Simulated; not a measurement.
A starting guess for BaTiO3:

```yaml
crystal:
  lattice:
    - [4.03578, 0.00000, 0.00000]
    - [0.00000, 4.03578, 0.00000]
    - [0.00000, 0.00000, 4.12894]
  atoms:
    - { symbol: Ti, position: [0.50000, 0.50000, 0.45170] }
    - { symbol: Ba, position: [0.00000, 0.00000, 0.00000] }
    - { symbol: O, position: [0.50000, 0.50000, 0.89730] }
    - { symbol: O, position: [0.50000, 0.00000, 0.37850] }
    - { symbol: O, position: [0.00000, 0.50000, 0.37850] }
```

What pressure and largest force component does PBEsol (plane waves, PAW) find here?

-4.9 GPa and 1.69 eV/Å.

Cell and atoms are relaxed under the start's symmetry. What changes?

The volume shrinks by 5.9 % and the energy changes by -86 meV/atom; space group P4mm. Structure at the end of this first relaxation, on a 6×6×6 k-mesh:
```yaml
crystal:
  lattice:
    - [3.95537, 0.00000, 0.00000]
    - [0.00000, 3.95537, 0.00000]
    - [0.00000, 0.00000, 4.04486]
  atoms:
    - { symbol: Ti, position: [0.50000, 0.50000, 0.44699] }
    - { symbol: Ba, position: [0.00000, 0.00000, 0.93181] }
    - { symbol: O, position: [0.50000, 0.50000, 0.90188] }
    - { symbol: O, position: [0.50000, 0.00000, 0.41266] }
    - { symbol: O, position: [0.00000, 0.50000, 0.41266] }
```

The PBEsol relaxation kept the symmetry of its start. The run is not spin-polarised. Spin–orbit coupling is left out wherever it is not named.

Potentials: the later of the program's two PAW sets.
